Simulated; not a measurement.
TlBr (CsCl type, space group No. 221), the unnamed program at the r²SCAN+D4 level (PAW). The conduction-band minimum lies at X, with 3 equivalent valleys. Second derivatives d²E/dk² of the lowest band at one valley (eV·Å²), along Cartesian directions:

```json
[
 {"direction": "[100]", "d²E/dk²": "30.93"},
 {"direction": "[010]", "d²E/dk²": "30.93"},
 {"direction": "[001]", "d²E/dk²": "42.94"},
 {"direction": "[110]", "d²E/dk²": "30.93"},
 {"direction": "[101]", "d²E/dk²": "36.91"},
 {"direction": "[011]", "d²E/dk²": "36.91"}
]
```

Question: Find the principal effective masses, the density-of-states mass and the conductivity mass.

Answer: Off-diagonal terms follow from H_xy = H[110] − (H_xx + H_yy)/2, and m*/mₑ = 7.620 eV·Å² over each eigenvalue: 0.18, 0.25, 0.25. One valley's DOS mass (m₁m₂m₃)^(1/3) = 0.22, conductivity mass 3/(Σ 1/mᵢ) = 0.22 mₑ.

Question: What effective density of states Nc follows at 300 K for parabolic valleys?

Answer: Nc = 2.509e19 × 3 × (0.22)^(3/2) ≈ 7.8e18 cm⁻³.

Question: With the computed static dielectric constant 53.3 (mean of the diagonal), estimate a hydrogenic donor's binding energy and radius.

Answer: E = 13.606 eV × 0.22/53.3² ≈ 1.1 meV; a = 0.529 Å × ε/m* ≈ 130 Å. Semilocal masses tend to be too small where the gap is.

Question: With ε∞ = 5.47 and ω_LO = 109 cm⁻¹, what Fröhlich coupling constant follows?

Answer: α = (1/ε∞ − 1/ε0) √(m* × 13.606 eV/ħω_LO) = 2.4.

Space group Pm-3m (CsCl type). Symmetry was held in the r²SCAN+D4 relaxation; phonons on a q-mesh show no instability. Spin–orbit coupling is left out wherever it is not named.

Potentials: the later of the program's two PAW sets.
